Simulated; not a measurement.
Here is the system:

Relaxed Mg2Sn (antifluorite type, space group Fm-3m):

```xyz
3
Lattice="0.0000 3.4081 3.4081 3.4081 0.0000 3.4081 3.4081 3.4081 0.0000" Properties=species:S:1:pos:R:3 pbc="T T T"
Sn     0.0000     0.0000     0.0000
Mg     1.7040     1.7040     1.7040
Mg     5.1121     5.1121     5.1121
```

In each cell atom 1 (Sn, nearest neighbour Mg at 2.951 Å; its periodic images, 4.8 Å or more away, move with it) moves by s·(0.000, 0.000, 1.000) (along Cartesian z), the rest being held.

Calculation: PBE (plane waves to 420 eV, PAW, scalar-relativistic). k mesh 10×10×10 (Γ-centred), Fermi-Dirac smearing 0.05 eV. The energy includes the smearing's −TS. With partly filled bands, energies and forces of such displacements shift with the k mesh and the smearing. At this level the bands of Mg2Sn touch or barely overlap; measurements give the solid a gap. Mg2Sn was relaxed with its symmetry unable to fall. The zero of ΔE is the undisplaced structure.

The scan covers s from -0.300 to 0.300 Å in 11 points.

**Question.** Is this a single well or a double well?

**Answer.** A single well with its minimum at or next to zero displacement.

**Question.** Is the energy the same for equal positive and negative displacements?

**Answer.** Even: the same for both signs. With its periodic images moving along, the atom's site symmetry in this cell is m-3m.

**Question.** What is the force constant k = d²E/ds² of this move at s = 0?

**Answer.** 4.24 eV/Å².

(A displaced cell: forces are minus the slopes of the energy, force constants its curvatures, and phonons follow from these.)
